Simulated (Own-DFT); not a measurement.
# Response to strain: 4H SiC, 72 atoms (C36Si36)

These are calculations, not measurements. The program, named Own-DFT, is a retired in-house plane-wave density functional code that no person has reviewed. Each row is one single-point run on a periodic cell that was not relaxed, without spin or spin-orbit coupling.

Settings of every run: PBE; PseudoDojo norm-conserving scalar-relativistic files; cutoff 42 hartree; 4 x 4 x 3 k mesh centred on Gamma; Fermi-Dirac smearing of 0.1 eV.

Known limits: forces on such cells passed a denser k mesh, each cell not checked; stress not checked against mesh or cutoff.

Unstrained cell vectors in Å: (9.248, 0.000, 0.000); (-4.624, 8.009, 0.000); (0.000, 0.000, 10.068). The unstrained cell has measured lattice constants (interpolated for alloys), not those of this functional. That, the random moves and any unrelaxed bonds set the pressure at no strain. Each run strains this cell uniformly, with the atoms carried along. Every atom was also moved at random, by a Gaussian of width 0.05 Å on each axis. Strain is the symmetric tensor, in per cent. Stress is positive in tension, and the pressure is minus a third of its trace.

```
run,e_xx (%),e_yy (%),e_zz (%),e_yz (%),e_xz (%),e_xy (%),s_xx (GPa),s_yy (GPa),s_zz (GPa),s_yz (GPa),s_xz (GPa),s_xy (GPa),P (GPa),E (meV/atom)
1,0.19,-1.05,0.08,1.30,1.64,-0.10,-7.02,-9.68,-4.55,4.18,5.19,-2.28,7.08,24.7
2,-0.33,-0.33,-0.54,-2.00,0.41,0.41,-7.57,-8.56,-8.98,-7.15,1.44,2.96,8.37,28.7
3,1.04,0.37,0.16,1.19,0.07,0.70,1.76,-1.19,-5.99,3.09,0.50,3.86,1.81,15.2
4,0.47,-1.63,-0.52,0.87,0.65,1.64,-2.67,-16.61,-9.55,3.73,2.05,7.77,9.61,42.1
5,-0.63,-0.26,-1.07,-0.41,-0.26,1.37,-10.57,-5.85,-14.33,-2.12,-0.39,7.28,10.25,30.1
6,-0.38,0.45,-0.27,1.74,-1.41,0.31,-4.62,-3.96,-9.59,4.94,-3.92,2.15,6.06,40.0
7,-0.74,0.05,1.63,0.04,-1.19,1.46,-10.00,-5.20,3.50,1.24,-4.54,5.98,3.90,41.7
8,-1.51,-1.23,0.30,-1.55,1.40,-0.11,-15.60,-12.17,-6.02,-5.16,5.53,-0.97,11.26,35.1
9,1.42,-1.06,-1.05,1.12,-0.35,0.76,2.05,-9.52,-14.53,3.09,-1.34,3.75,7.34,28.9
10,-1.78,0.37,-0.87,1.78,-0.64,-0.15,-15.97,-4.35,-12.48,6.34,-2.46,-1.23,10.93,36.9
11,-1.75,1.70,0.27,-1.98,-0.27,1.73,-13.58,2.09,-4.56,-7.21,-0.84,7.87,5.35,34.2
12,1.80,1.09,1.71,-1.36,0.25,-0.16,6.00,2.87,3.41,-3.77,1.16,-1.34,-4.09,17.3
13,-0.46,-0.57,-1.33,0.76,-0.19,-1.70,-8.05,-8.28,-17.55,2.89,-0.15,-8.79,11.29,39.2
14,0.26,-1.72,-0.17,0.25,1.96,0.47,-6.04,-14.19,-9.01,1.17,5.62,0.98,9.75,52.3
15,1.60,0.16,1.06,0.65,-1.12,0.37,4.24,-2.06,0.96,2.19,-3.29,1.50,-1.04,0.0
16,-0.82,-0.50,-0.82,-0.88,-1.67,-1.21,-11.20,-9.80,-10.70,-3.56,-7.20,-6.63,10.57,32.9
17,1.08,0.13,-1.77,1.69,0.65,1.98,?,?,?,?,?,?,?,?
```

E is the free energy for each atom above the lowest run shown.

## Worked fit

Each stress component was fitted by least squares to a constant and the strains of the runs shown, as fractions, with shears doubled. Shear strains stay in the fit of a normal stress only where such slopes are resolved. The slopes, in GPa:

| stress | at no strain | per e_xx | per e_yy | per e_zz | scatter |
|---|---|---|---|---|---|
| s_xx | -5.3 | 603 ± 26 | 127 ± 33 | -25 ± 35 | 1.08 |
| s_yy | -5.1 | 91 ± 30 | 556 ± 38 | 23 ± 40 | 1.23 |
| s_zz | -6.9 | -4 ± 30 | -1 ± 38 | 661 ± 40 | 1.23 |

Each shear stress against twice its own strain: yz 171 ± 7, xz 177 ± 12, xy 256 ± 10 GPa. These are stiffnesses along x, y and z of the frame in which the cell vectors are given, which need not be the crystal's axes. The atoms are held to the strained lattice; where symmetry lets them move under strain, relaxing them would lower some slopes. The table should be nearly symmetric about its diagonal, and what it lacks of that shows the noise. A ninth of its sum, 226 ± 4 GPa, estimates the bulk modulus near the mean pressure of these runs, 6.8 GPa, so it lies above the value at zero pressure.

## Withheld run

Question: what normal stresses and pressure should run 17 give?

The fit gives s_xx = 1.9, s_yy = -3.8, s_zz = -18.6 and P = 6.8 GPa. The calculation gave 0.23, -4.00, -16.84 and P = 6.87 GPa.
